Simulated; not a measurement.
YBrO:
```yaml
crystal:
  lattice:
    - [3.83329, 0.00000, 0.00000]
    - [0.00000, 3.83329, 0.00000]
    - [0.00000, 0.00000, 8.36285]
  atoms:
    - { symbol: Y, position: [0.00000, 0.50000, 0.13462] }
    - { symbol: Y, position: [0.50000, 0.00000, 0.86538] }
    - { symbol: Br, position: [0.00000, 0.50000, 0.66923] }
    - { symbol: Br, position: [0.50000, 0.00000, 0.33077] }
    - { symbol: O, position: [0.00000, 0.00000, 0.00000] }
    - { symbol: O, position: [0.50000, 0.50000, 0.00000] }
```

Relaxed with r²SCAN+D4.

### Question
Give charges and volumes of the independent atoms from Bader basins, r²SCAN+D4 in a plane-wave PAW code.

### Answer


```json
[
 {"atom": "Y1", "Bader charge (e)": "+2.19", "Bader volume (Å³)": "13.6"},
 {"atom": "Br3", "Bader charge (e)": "-0.78", "Bader volume (Å³)": "35.4"},
 {"atom": "O5", "Bader charge (e)": "-1.41", "Bader volume (Å³)": "12.4"}
]
```

Space group P4/nmm. The workflow started from a Materials Project entry (that database holds measured and hypothetical structures alike); the Crystallography Open Database copy checked does not list it. Its standing as an ambient phase is unchecked. The r²SCAN+D4 relaxation kept the symmetry of its start; whether a distortion lowers the energy is not shown. The run is not spin-polarised.

Potentials: the later of the program's two PAW sets.
